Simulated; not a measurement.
Li8TiO6: Coordination and O-17 quadrupole coupling

Cell: a computed structure from the Materials Project (it need not be an observed phase), ions relaxed with PBE at fixed cell.

Space group P6_3cm (No. 185); a = 5.5148, c = 10.6744 Å, γ = 120.00°.

```
site  Wyckoff  site symmetry       x       y       z
 Li1       6c            ..m  0.6864  0.6864  0.2680
 Li2       6c            ..m  0.5980  0.5980  0.6275
 Li5       4b            3..  0.6667  0.3333  0.9064
  Ti       2a            3.m  0.0000  0.0000  0.4969
 O19       6c            ..m  0.6846  0.6846  0.4496
 O21       4b            3..  0.6667  0.3333  0.7154
 O22       2a            3.m  0.0000  0.0000  0.6700
```

One atom of each set is listed.

Method: Kohn–Sham DFT, r2SCAN, plane waves and PAW, scalar-relativistic, 500 eV cutoff, Γ-centred 5×5×3 k-points, Fermi–Dirac smearing 0.02 eV.

Q(O-17) = -25.58 mb.

(1) Order the O environments from the weakest to the strongest quadrupole coupling.
A. O19: 1 Ti at 1.81 Å, 4 Li at 1.94–1.96 Å
B. O22: 1 Ti at 1.85 Å, 6 Li at 2.02–2.26 Å
C. O21: 7 Li at 1.93–2.04 Å

Results:

(1) C (0.250 MHz, η = 0.00), B (0.285 MHz, η = 0.00), A (0.662 MHz, η = 0.50).

An axis of threefold or higher order runs through O21 and O22, so V_zz lies along it and η is zero. Like point charges on the first shell alone (each adding as 1/d³) would give another order (O22 < O21 < O19): the kind of neighbour, the covalent part of each bond and the atoms beyond the first shell count as well.

The run behind this (30 atoms in its input) took 62 s of wall time on one thread of Intel Xeon Platinum 8488C (Sapphire Rapids). The command was `dft run input.yaml --threads 1 --pin off --max-ram 2560MiB --backend cpu --events-out ev --progress --plain --runs-dir out`. The host was shared, so the time is rough. The program was a development build.
